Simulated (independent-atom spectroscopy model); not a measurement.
Simulated ion backscattering from a thin film (Rutherford cross sections with L'Ecuyer screening, mean atomic weights, no energy loss or resonances); ideal resolution, and atoms about as light as the ion give no peak. Conditions: 0.1 MeV ¹H ions, scattering angle 160°.

Q: Which composition gives this spectrum?

| energy (keV) | relative intensity |
| --- | --- |
| 91.7 | 65.8 |
| 96.2 | 100.0 |

In this model the signal per atom, relative to the largest, is 0.239 for the peak at 91.7, 1.00 for the peak at 96.2.

A. Sc₁₁Ru₄
B. ScRu₂
C. Sc₁₁Ru₂
D. Sc₅Ru₃

A: A. Assignments: 91.7 Sc, 96.2 Ru. Intensity over signal per atom gives Sc 65.8/0.239 ≈ 280, Ru 100.0/1.00 ≈ 100, in the ratio 11 : 4.
